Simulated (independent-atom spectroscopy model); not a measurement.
# X-ray reflectivity of La / TiN / Pt / MgO

Simulated: specular X-ray reflectivity by Parratt recursion with Névot-Croce roughness and Henke factors; no beam divergence or background; θ is the grazing angle of incidence, not 2θ. Photon energy 8047.8 eV; layers from the top.

```csv
layer,density (g/cm³),thickness (nm),roughness of its top (nm)
La,5.24,52.1,0.99
TiN,4.48,9.93,0.21
Pt,18.82,32.6,0.89
MgO,3.58,substrate,0.86
```

(θ (°), log₁₀ R): (0.060, -0.03), (0.070, -0.04), (0.080, -0.04), (0.090, -0.05), (0.100, -0.06), (0.110, -0.06), (0.120, -0.07), (0.130, -0.08), (0.140, -0.08), (0.150, -0.09), (0.160, -0.10), (0.170, -0.11), (0.180, -0.12), (0.190, -0.13), (0.200, -0.14), (0.210, -0.15), (0.220, -0.17), (0.230, -0.19), (0.240, -0.21), (0.250, -0.23), (0.260, -0.26), (0.270, -0.30), (0.280, -0.36), (0.290, -0.43), (0.300, -0.53), (0.310, -0.65), (0.320, -0.78), (0.330, -0.87), (0.340, -0.93), (0.350, -1.13), (0.360, -1.32), (0.370, -1.15), (0.380, -1.11), (0.390, -1.41), (0.400, -2.12), (0.410, -1.50), (0.420, -1.18), (0.430, -1.25), (0.440, -1.78), (0.450, -3.00), (0.460, -1.51), (0.470, -1.22), (0.480, -1.27), (0.490, -1.67), (0.500, -2.30), (0.510, -1.60), (0.520, -1.28), (0.530, -1.29), (0.540, -1.57), (0.550, -2.15)

The reflectivity stays below one half from 0.27° on. Away from its ends the grid shows 4 minima deeper than 0.02 in log₁₀ R, and log₁₀ R is -2.1 at 0.55°.
